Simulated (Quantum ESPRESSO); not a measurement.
Field gradients of Na$_{2}$MoO$_{4}$ from the PAW reconstruction of the field gradient on a scalar-relativistic PBE ground state (a modified build of Quantum ESPRESSO, JTH datasets), 30 Ha, k-mesh 5×5×5 through Γ:

```
CELL_PARAMETERS angstrom
      0.00000     4.56079     4.42532
      4.56079     0.00000     4.42532
      4.56079     4.56079     0.00000
ATOMIC_POSITIONS crystal
  Na 0.62500 0.62500 0.62500
  Na 0.12500 0.62500 0.62500
  Na 0.62500 0.62500 0.12500
  Na 0.62500 0.12500 0.62500
  Mo 0.00000 0.00000 0.00000
  Mo 0.25000 0.25000 0.25000
  O  0.36398 0.36398 0.36296
  O  0.34091 0.88704 0.88602
  O  0.36398 0.36398 0.90909
  O  0.88704 0.34091 0.88602
  O  0.90909 0.36296 0.36398
  O  0.88602 0.88602 0.88704
  O  0.36296 0.90909 0.36398
  O  0.88602 0.88602 0.34091
```
The cell was made here from a computed Materials Project entry: strained by -2 % along the cube axis and by +1 % across it, atoms relaxed (PBE without dispersion, pw.x of Quantum ESPRESSO, symmetry kept). The parent is Na2MoO4 in Fd-3m; whether this form has been observed was not checked. Stability against distortions was not tested. The run has no spin polarisation.

Vzz is the sum of three terms, each taken along its main axis: the smooth valence density, the ions (nucleus and frozen core) with the augmentation charges of all other spheres, and the all-electron minus smooth density in the atom's own sphere. The split hangs on the datasets.  Cores are frozen. Against all-electron runs on small test molecules, this scheme's |Vzz| missed by +6 % on Mo, −2 to +6 % on O. Na had no test against all-electron runs.

| site | smooth valence density | ions and other spheres | own sphere | Vzz (a.u.) |
|---|---|---|---|---|
| Na (atoms 1, 2, 3, 4) | 0.071 | -0.060 | [?] | [?] |
| Mo (atoms 5, 6) | 0.015 | -0.014 | [?] | [?] |
| O (atoms 7, 8, 9, 10, 11, 12, …) | -0.379 | 0.463 | [?] | [?] |

### Question
Some entries are withheld; supply them.

### Answer

- Na (atoms 1, 2, 3, 4), own sphere: 0.097
- Na (atoms 1, 2, 3, 4), Vzz (a.u.): 0.109
- Mo (atoms 5, 6), own sphere: 0.200
- Mo (atoms 5, 6), Vzz (a.u.): 0.201
- O (atoms 7, 8, 9, 10, 11, 12, …), own sphere: 0.147
- O (atoms 7, 8, 9, 10, 11, 12, …), Vzz (a.u.): 0.232
